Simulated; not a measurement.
AlAg:
```
CELL_PARAMETERS angstrom
      0.00000     2.65986     2.65986
      2.65986     0.00000     2.65986
      2.65986     2.65986     0.00000
ATOMIC_POSITIONS crystal
  Ag 0.00000 0.00000 0.00000
  Al 0.50000 0.50000 0.50000
```

Relaxed with PBEsol. Special points in fractions of this cell's reciprocal vectors: Γ (0.000, 0.000, 0.000); X (0.500, 0.000, 0.500); U (0.625, 0.250, 0.625); K (0.375, 0.375, 0.750); L (0.500, 0.500, 0.500); W (0.500, 0.250, 0.750).

List the band energies nearest the Fermi level at these points for the unnamed program at the PBEsol level (PAW).

In eV from the Fermi level; about four levels below and three above (degenerate sets whole), none deeper than 8.9 eV; … stands for higher levels left out; points with the same levels are listed once.

```tsv
k	below	above
Γ	-5.46 -5.46 -5.42 -5.42 -5.42	4.53 4.53 4.53
X	-4.77 -4.77 -3.23 -1.98	0.82 0.82 3.33
U	-4.85 -2.25 -2.07 -1.72	1.90 4.77 …
L	-5.35 -4.92 -4.92 -3.14	5.55 5.55 …
W	-1.64 -1.32 -1.32 -1.20	8.61 …
```

Space group Fm-3m (rock salt). The start of the workflow was typed in or built on a structure type; neither database checked (COD, Materials Project) lists it. Whether it is the stable phase at ambient conditions was not checked. Symmetry was held in the PBEsol relaxation. At this level the phase is mechanically unstable. No spin polarisation was allowed. The volume moved by 18 % from the start of the relaxation. Its formation energy is positive at this level, so the cell may be metastable or incomplete. Spin–orbit coupling is left out wherever it is not named.

Potentials: the earlier of the program's two PAW sets. The files were generated under PBE; for other functionals the program regenerates the frozen cores, and for LDA and PBEsol the local potential too.
